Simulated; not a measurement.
BeBr2 in space group Ibam (No. 72; Br on 8j, Be on 4a) at seven volumes, PBE in a plane-wave PAW code, shape and atoms relaxed at each. One row is withheld.

```json
[
 {"V (Å³/atom)": "32.807", "P (GPa)": "0.12", "gap on the k-mesh (eV)": "5.19"},
 {"V (Å³/atom)": "33.889", "P (GPa)": "0.06", "gap on the k-mesh (eV)": "5.18"},
 {"V (Å³/atom)": "34.971", "P (GPa)": "0.02", "gap on the k-mesh (eV)": "5.17"},
 {"V (Å³/atom)": "36.052", "P (GPa)": "0.00", "gap on the k-mesh (eV)": "5.16"},
 {"V (Å³/atom)": "37.134", "P (GPa)": "-0.03", "gap on the k-mesh (eV)": "5.15"},
 {"V (Å³/atom)": "38.215", "P (GPa)": "?", "gap on the k-mesh (eV)": "?"},
 {"V (Å³/atom)": "39.297", "P (GPa)": "-0.05", "gap on the k-mesh (eV)": "5.14"}
]
```

Fit the shown pressures and predict the withheld one.

P = (3/2)B₀(x^(7/2) − x^(5/2))[1 + (3/4)(B′ − 4)(x − 1)] with x = (V₀/V)^(2/3). Least squares on the six rows gives V₀ = 35.767 Å³/atom, B₀ = 0.9 GPa, B′ = 10.36. At V = 38.215, x = 0.9568 and P = -0.04 GPa. The run itself gave -0.04 GPa.

Do the same for the gap.

A parabola in y = ln(V/V₀) gives E_g = 5.16 + (-0.3)y + (1)y² eV; at y = 0.0662 that is 5.14 to 5.15 eV, within the rounding of the coefficients. The run gave 5.15 eV.

The workflow started from an entry of the Crystallography Open Database (COD). Its standing as an ambient phase is unchecked. The cell was relaxed with PBE under the symmetry of its start; whether a distortion lowers the energy is not shown. The relaxed volume, 36.052 Å³/atom, lies far above the 26.766 Å³/atom of the measured cell in COD. The crystal is made of weakly bound chains, and PBE without a dispersion correction leaves them too far apart, so the fitted V₀ and B₀ describe this level and not the real crystal. Scalar-relativistic: spin–orbit coupling is off unless named, which matters more the heavier the elements.

Potentials: the later of the program's two PAW sets.
